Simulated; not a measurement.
## Si6Ru: a first pass over candidate cells

Method: DFT PBE, scalar-relativistic, plane waves, PAW. The screen uses 420 eV, coarse Γ-centred meshes (up to 0.6 Å⁻¹ on the start cell), Gaussian smearing of 0.2 eV, tolerances of 0.08 eV/Å and 0.8 GPa and 16 steps at most, with the symmetry of each start kept. No spin polarisation. Energies are free energies per atom, good to about 0.1 eV/atom between metallic cells, end volumes are rough, and groups of ends are read at 0.1 Å.

The candidates are structure types from databases with the species swapped, cells proposed by chemical analogy and random cells on Wyckoff sites, with guessed sizes.

```csv
#,made from,sites,V start (Å³/atom)
1,random sites (Im-3m),Si 12d; Ru 2a,15.4
2,proposed by analogy (Pm-3m),Si 6f; Ru 1a,15.8
3,random sites (Fmm2),"Si 16e, 8d; Ru 4a",17.1
4,random sites (P-62m),Si 6i; Ru 1b,15.0
5,proposed by analogy (P4/mmm),"Si 4i, 1b, 1d; Ru 1a",14.2
6,Zn6Mo cell (Fm-3m),Si 24d; Ru 4a,15.6
7,TcF6 cell (I4/mmm),"Si 8i, 4e; Ru 2a",19.9
8,CeB6 cell (Pm-3m),Si 6e; Ru 1b,13.7
9,random sites (Pmm2),"Si 2f, 2g, 1b, 1d; Ru 1c",18.1
10,proposed by analogy (Cmcm),"Si 8f, 8g, 8e; Ru 4c",14.2
11,random sites (Pm-3m),Si 6e; Ru 1a,18.3
12,random sites (P4/mmm),"Si 2e, 4i; Ru 1a",18.5
13,random sites (Pm-3m),"Si 3d, 3c; Ru 1a",16.0
14,random sites (Immm),"Si 8k, 4i; Ru 2d",15.4
15,random sites (P-62m),Si 6i; Ru 1a,16.9
16,random sites (P-62m),Si 6j; Ru 1b,17.2
17,random sites (Cmmm),"Si 8q, 4e; Ru 2b",15.2
18,random sites (R-3m),"Si 3a, 6c, 9d; Ru 3b",14.6
19,proposed by analogy (P-3m1),"Si 2d, 2d, 2c; Ru 1a",18.3
20,Ti6O cell (P-31m),Si 6k; Ru 1a,17.0
21,random sites (C2/m),"Si 2c, 2b, 8j; Ru 2a",15.2
22,MoCl6 cell (P-31m),Si 6k; Ru 1b,14.7
23,random sites (P-3m1),Si 6i; Ru 1b,15.2
24,YB6 cell (Pm-3m),Si 6f; Ru 1a,14.8
25,random sites (P4/mmm),"Si 4l, 1a, 1b; Ru 1c",14.4
26,random sites (P2/m),"Si 4o, 2n; Ru 1h",16.5
27,random sites (R-3m),"Si 9e, 9d; Ru 3a",17.4
28,random sites (I-4m2),"Si 2a, 8h, 2d; Ru 2c",15.6
29,random sites (C2/m),"Si 4f, 8j; Ru 2a",14.4
30,random sites (R-3m),Si 18f; Ru 3a,14.4
31,RhF6 cell (Im-3m),Si 12e; Ru 2a,19.9
32,random sites (F-43m),Si 24f; Ru 4c,14.6
```

Problem. Which candidates end lowest after the short relaxation, and how do the others rank?

Solution. The lowest end has space group Cmmm (No. 65) and 17.3 Å³/atom; only candidate 26 reaches it. 1 other end lies within 0.1 eV/atom of it, so the top isn't resolved yet.

| # | E start (eV/atom) | E end (eV/atom) | end group | V end (Å³/atom) | finished | same end as |
| --- | --- | --- | --- | --- | --- | --- |
| 26 | 2.74 | 0.00 | Cmmm | 17.3 | yes | - |
| 12 | 0.40 | 0.08 | P4/mmm | 16.1 | yes | - |
| 3 | 2.12 | 0.12 | Fmm2 | 14.8 | yes | - |
| 15 | 1.44 | 0.12 | P-62m | 15.6 | yes | - |
| 4 | 0.86 | 0.12 | P-62m | 15.6 | yes | 15 |
| 19 | 0.18 | 0.15 | P-3m1 | 19.5 | yes | - |
| 10 | 0.37 | 0.18 | Cmcm | 14.8 | yes | - |
| 5 | 0.25 | 0.19 | P4/mmm | 14.9 | yes | - |
| 21 | 5.63 | 0.21 | C2/m | 15.2 | yes | - |
| 29 | 3.39 | 0.21 | C2/m | 16.7 | stopped early | - |
| 23 | 7.94 | 0.24 | P-3m1 | 18.9 | stopped early | - |
| 17 | 8.31 | 0.24 | Cmmm | 15.2 | yes | - |
| 22 | 2.81 | 0.25 | P-31m | 15.2 | yes | - |
| 20 | 0.95 | 0.25 | P-31m | 15.4 | yes | 22 |
| 32 | 11.97 | 0.29 | Fm-3m | 14.8 | yes | - |
| 6 | 0.31 | 0.29 | Fm-3m | 14.9 | yes | 32 |
| 27 | 0.41 | 0.29 | Fm-3m | 14.8 | yes | 32 |
| 18 | 6.00 | 0.32 | R-3m | 14.7 | stopped early | - |
| 14 | 3.04 | 0.37 | Immm | 14.9 | stopped early | - |
| 16 | 7.07 | 0.45 | P6/mmm | 16.1 | yes | - |
| 28 | 1.03 | 0.46 | I-4m2 | 16.8 | yes | - |
| 9 | 4.66 | 0.50 | Pmm2 | 18.1 | stopped early | - |
| 30 | 3.71 | 0.50 | R-3m | 17.3 | yes | - |
| 13 | 0.60 | 0.57 | Pm-3m | 17.2 | yes | - |
| 7 | 3.11 | 0.78 | Im-3m | 21.9 | yes | - |
| 31 | 3.03 | 0.78 | Im-3m | 21.9 | yes | 7 |
| 1 | 1.47 | 0.97 | Im-3m | 20.5 | yes | - |
| 11 | 8.24 | 1.28 | Pm-3m | 45.1 | yes | - |
| 8 | 4.47 | 1.69 | Pm-3m | 26.7 | yes | - |
| 24 | 3.96 | 1.69 | Pm-3m | 26.5 | yes | 8 |
| 2 | 4.26 | 1.69 | Pm-3m | 26.4 | yes | 8 |
| 25 | 5.57 | 1.85 | P4/mmm | 28.8 | yes | - |

Energies count from the lowest end; groups are read at 0.1 Å. Cells stopped early, at the step cap or the time limit, are upper bounds. Ends are matched loosely, so a merged end can be a slightly distorted copy, and ends listed apart can be strained forms of one structure.

The runs shown took about 22 CPU minutes on AMD EPYC 7R43 64-Core Processor (Zen 3), a shared host. Some types were kept out of the candidates beforehand, so the set may lack a known form.
